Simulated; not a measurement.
SnS (rock salt)

```yaml
crystal:
  lattice:
    - [0.00000, 5.84874, 5.84874]
    - [2.92437, 0.00000, 2.92437]
    - [2.92437, 2.92437, 0.00000]
  atoms:
    - { symbol: Sn, position: [0.25000, 0.50000, 0.50000] }
    - { symbol: Sn, position: [0.75000, 0.50000, 0.50000] }
    - { symbol: S, position: [0.00000, 0.00000, 0.00000] }
    - { symbol: S, position: [0.50000, 0.00000, 0.00000] }
```

The atoms are displaced by Q × the pattern below (from a DFPT mode at L = (0.5, 0.0, 0.0), largest move 1; Q in Å), at fixed cell. (q is in reciprocal vectors of the primitive cell; the cell shown is doubled to hold the pattern.)

```tsv
atom	x	y	z
Sn1	-0.577	0.577	0.577
Sn2	0.577	-0.577	-0.577
```

Atoms not listed stay in place.

Method: PBE (plane waves to 420 eV, PAW, scalar-relativistic). k mesh 5×10×10 (Γ-centred), Fermi-Dirac smearing 0.05 eV. The energy includes the smearing's −TS. With partly filled bands, energies and forces of such displacements shift with the k mesh and the smearing. At this level the filled and empty bands of SnS come within about 0.03 eV of each other, less than the smearing width. SnS was relaxed with its symmetry unable to fall. The relaxation of SnS began in P3_121 and ended in this group. This is one of several known forms of SnS; the measured ambient cells at hand have space group No. 62. ΔE is measured from the undisplaced structure.

```json
[
 {"Q (Å)": "-0.180", "ΔE (eV/cell)": "0.265"},
 {"Q (Å)": "-0.120", "ΔE (eV/cell)": "0.119"},
 {"Q (Å)": "-0.060", "ΔE (eV/cell)": "0.030"},
 {"Q (Å)": "0.000", "ΔE (eV/cell)": "0.000"},
 {"Q (Å)": "0.060", "ΔE (eV/cell)": "0.030"},
 {"Q (Å)": "0.120", "ΔE (eV/cell)": "0.119"},
 {"Q (Å)": "0.180", "ΔE (eV/cell)": "0.265"}
]
```

Problem. Which DFPT wavenumber at L = (0.5, 0.0, 0.0) belongs to this mode?
A) 63 cm⁻¹
B) 138 cm⁻¹
C) 185 cm⁻¹
D) 216 cm⁻¹

Solution. B, 138 cm⁻¹. The curvature of the scan gives 138 cm⁻¹

(For displaced atoms, the force is minus the slope of the energy, and its curvature is a force constant, which sets phonon frequencies.)
